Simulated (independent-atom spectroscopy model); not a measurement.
Electron backscattering and penetration of Dy₂Co₃Si₅

Material: Dy₂Co₃Si₅, density 7.33 g/cm³ (from a DFT-relaxed cell). Monte Carlo simulation with 6000 electron tracks, free-atom Dirac elastic cross sections and the Joy-Luo stopping power; no straggling, secondaries or channelling.

Beam tilt 45° from the normal.

| beam (keV) | backscatter coefficient | mean exit energy / beam energy | depth holding 99 % of tracks (nm) | median deposition depth (nm) | radius holding 90 % of exits (nm) |
| --- | --- | --- | --- | --- | --- |
| 2 | 0.41 | 0.72 | 35 | 9.2 | 19 |
| 7 | 0.44 | 0.75 | 230 | 61 | 130 |
| 20 | 0.45 | 0.76 | 1200 | 340 | 710 |

Run: 0.90 s of CPU time on 1 thread of Intel(R) Xeon(R) Processor @ 2.60GHz (shared host), peak memory 0.87 GiB.
